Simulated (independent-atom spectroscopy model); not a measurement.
Calculated for a thin film: kinematic factor at the mean atomic weight, Rutherford cross section in the laboratory frame with L'Ecuyer screening, area = atoms × cross section. Energy loss, isotope splitting and nuclear resonances are left out, resolution is ideal, and atoms about as light as the ion give no peak. Conditions: 0.2 MeV ¹H ions, scattering angle 165°.

Question: Which composition gives this spectrum?

| energy (keV) | relative intensity |
| --- | --- |
| 190.2 | 35.8 |
| 196.2 | 100.0 |

In this model the signal per atom, relative to the largest, is 0.179 for the peak at 190.2, 1.00 for the peak at 196.2.

A. BiSe₂
B. Bi₂Se₃
C. Bi₂Se
D. BiSe

Answer: A. Assignments: 190.2 Se, 196.2 Bi. Intensity over signal per atom gives Se 35.8/0.179 ≈ 200, Bi 100.0/1.00 ≈ 100, in the ratio 2 : 1.
